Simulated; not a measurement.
ZnCu₂SnS₄ (space group I-42m)

Space group I-42m (No. 121); a = b = 5.4045 Å, c = 10.8531 Å, α = β = γ = 90.00°

| atom | site | symmetry | x | y | z |
|---|---|---|---|---|---|
| Zn | 2a | -42m | 0.0000 | 0.0000 | 0.0000 |
| Cu | 4d | -4.. | 0.0000 | 0.5000 | 0.2500 |
| Sn | 2b | -42m | 0.0000 | 0.0000 | 0.5000 |
| S | 8i | ..m | 0.2576 | 0.2576 | 0.3671 |
(The calculation used a cell of 8 atoms; values per cell refer to that cell.)

E(V) scan at fixed shape, V₀ the volume above. The atoms relax within the cell's symmetry.

All values below come from r2SCAN (plane waves to 500 eV, PAW, scalar-relativistic). k mesh 9×9×9 (Γ-centred), Fermi-Dirac smearing 0.05 eV. Energies are smeared free energies. With the shape held, the modulus is that of even scaling; a crystal free to change shape is softer. This structure of ZnCu2SnS4 comes from the Materials Project and wasn't matched to a measured cell, so whether it has been observed is unchecked; the measured ambient cells at hand have space group No. 82. ZnCu2SnS4 is run without spin polarisation. ZnCu2SnS4 was relaxed with its symmetry unable to fall. ΔE is measured from the relaxed starting cell.

| V (Å³/atom) | ΔE (meV/atom) |
|---|---|
| 18.624 | 19.4 |
| 18.921 | 10.6 |
| 19.218 | 4.6 |
| 19.515 | 1.1 |
| 19.813 | 0.0 |
| 20.110 | 1.0 |
| 20.407 | 4.1 |
| 20.704 | 8.9 |
| 21.001 | 15.4 |

Task: What is the fitted pressure derivative B₀′?

Result: 4.8.

Task: What bulk modulus at fixed cell shape B₀ follows from a third-order Birch-Murnaghan fit?

Result: 77.4 GPa. Check by three points about V = 19.813 Å³/atom, step 0.297: d²E/dV² ≈ (1.1 − 2·0.0 + 1.0) meV / 0.297² = 0.0238 eV/Å⁶, and V·d²E/dV² × 160.2 = 75.5 GPa.

(A scan under strain: stresses follow from slopes of the energy per volume, elastic moduli from its curvatures.)
